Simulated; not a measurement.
Al (space group P6_3/mmc)

```
Al
1.0
    2.82938     0.00000     0.00000
   -1.41469     2.45032     0.00000
    0.00000     0.00000     9.36910
Al
4
Cartesian
  0.00000   0.00000   0.00000
  0.00000   0.00000   4.68455
  0.00000   1.63355   2.34227
  1.41469   0.81677   7.02682
```

Two coordinates are scanned: the volume, and the ratio of the stretch along z (the conventional c axis) to the stretch across it. Atoms keep their fractional coordinates.

The numbers are results of PBEsol (plane waves to 420 eV, PAW, scalar-relativistic), not measurements. k mesh 19×19×5 (Γ-centred), Fermi-Dirac smearing 0.05 eV. Energies are smeared free energies. With partly filled bands, the response to shear is sensitive to the k mesh, so small differences along c/a are uncertain. Al was relaxed with its symmetry unable to fall. This structure of Al comes from the Materials Project and wasn't matched to a measured cell, so whether it has been observed is unchecked; the measured ambient cells at hand have space group No. 225. The zero of ΔE is the relaxed starting cell.

```tsv
ΔE (meV/atom)	V/V₀ = 0.960	V/V₀ = 0.973	V/V₀ = 0.987	V/V₀ = 1.000	V/V₀ = 1.013	V/V₀ = 1.027	V/V₀ = 1.040
(c/a)/(c/a)₀ = 0.920	…	…	14	12	13	14	…
(c/a)/(c/a)₀ = 0.947	12	8	5	4	5	6	9
(c/a)/(c/a)₀ = 0.973	7	3	1	0	1	3	7
(c/a)/(c/a)₀ = 1.000	7	3	1	0	1	3	6
(c/a)/(c/a)₀ = 1.027	10	6	3	2	2	4	7
(c/a)/(c/a)₀ = 1.053	…	12	9	8	8	9	12
(c/a)/(c/a)₀ = 1.080	…	…	…	…	…	…	…
```

What belongs in the gaps?


- (c/a)/(c/a)₀ = 0.920, V/V₀ = 0.960: 22
- (c/a)/(c/a)₀ = 0.920, V/V₀ = 0.973: 17
- (c/a)/(c/a)₀ = 0.920, V/V₀ = 1.040: 17
- (c/a)/(c/a)₀ = 1.053, V/V₀ = 0.960: 17
- (c/a)/(c/a)₀ = 1.080, V/V₀ = 0.960: 29
- (c/a)/(c/a)₀ = 1.080, V/V₀ = 0.973: 23
- (c/a)/(c/a)₀ = 1.080, V/V₀ = 0.987: 20
- (c/a)/(c/a)₀ = 1.080, V/V₀ = 1.000: 18
- (c/a)/(c/a)₀ = 1.080, V/V₀ = 1.013: 17
- (c/a)/(c/a)₀ = 1.080, V/V₀ = 1.027: 18
- (c/a)/(c/a)₀ = 1.080, V/V₀ = 1.040: 20

(Under strain, the slope of the energy per volume gives the stress and its curvature an elastic modulus.)
